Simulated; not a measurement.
With plane-wave PAW PBEsol, GaSb in the NiAs type structure (P6_3/mmc) relaxes to a = 3.871 Å, c = 7.148 Å. Ga has 6 nearest neighbours from 2.86 Å (octahedral); Sb has 6 nearest neighbours from 2.86 Å (trigonal prismatic). Against the elements it lies at 41 meV/atom, with no fitted shifts.

Electronic character: metallic (no gap). Gap from PBEsol with spin–orbit coupling: none (metallic).

The bulk modulus is 62.2 GPa. The highest mode at Γ lies at 132 cm⁻¹.

The start of the workflow was typed in or built on a structure type; neither database checked (COD, Materials Project) lists it. It is not the phase usual at ambient conditions (space group No. 216). Symmetry was held in the PBEsol relaxation; of distortions, only those at the zone centre were tested. As this level gives no gap, phonon frequencies hold no LO–TO term and depend on the k-mesh and smearing (Fermi–Dirac, 0.1 eV here). The references are the lowest solids computed at this level, not always the standard phases. Scalar-relativistic: spin–orbit coupling is off unless named, which matters more the heavier the elements.

Potentials: the earlier of the program's two PAW sets. The files were generated under PBE; for other functionals the program regenerates the frozen cores, and for LDA and PBEsol the local potential too.
